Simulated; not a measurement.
A starting guess for Si$_{2}$Os:

```xyz
6
Lattice="0.0000 4.0160 4.1537 2.3317 0.0000 4.1537 2.3317 4.0160 0.0000" Properties=species:S:1:pos:R:3 pbc="T T T"
Si     2.3317     5.3292     4.1537
Si     2.3317     2.7028     4.1537
Si     3.4976     4.7108     6.2305
Si     3.4976     7.3372     6.2305
Os     0.0000     0.0000     0.0000
Os     1.1659     2.0080     2.0768
```

Task: What pressure and largest force component does DFT-PBEsol with PAW potentials find here?

Result: 4.9 GPa and 0.08 eV/Å.

Task: Cell and atoms are relaxed under the start's symmetry. What changes?

Result: The volume grows by 1.8 % and the energy changes by -186 meV/atom; space group Fddd. Structure at the end of this first relaxation, on a coarse k-mesh:
```xyz
6
Lattice="0.0000 3.8350 4.7695 2.1646 0.0000 4.7695 2.1646 3.8350 0.0000" Properties=species:S:1:pos:R:3 pbc="T T T"
Si     2.1646     5.1313     4.7695
Si     2.1646     2.5387     4.7695
Si     3.2469     4.4562     7.1543
Si     3.2469     7.0489     7.1543
Os     0.0000     0.0000     0.0000
Os     1.0823     1.9175     2.3848
```

The cell is a constructed one: a structure type filled with these elements; neither database checked (COD, Materials Project) lists it. Whether it is the stable phase at ambient conditions was not checked. The cell was relaxed with PBEsol under the symmetry of its start; its stability against distortions is not shown here. The run is not spin-polarised. Spin–orbit coupling is left out wherever it is not named.

Potentials: the earlier of the program's two PAW sets. The files were generated under PBE; for other functionals the program regenerates the frozen cores, and for LDA and PBEsol the local potential too.
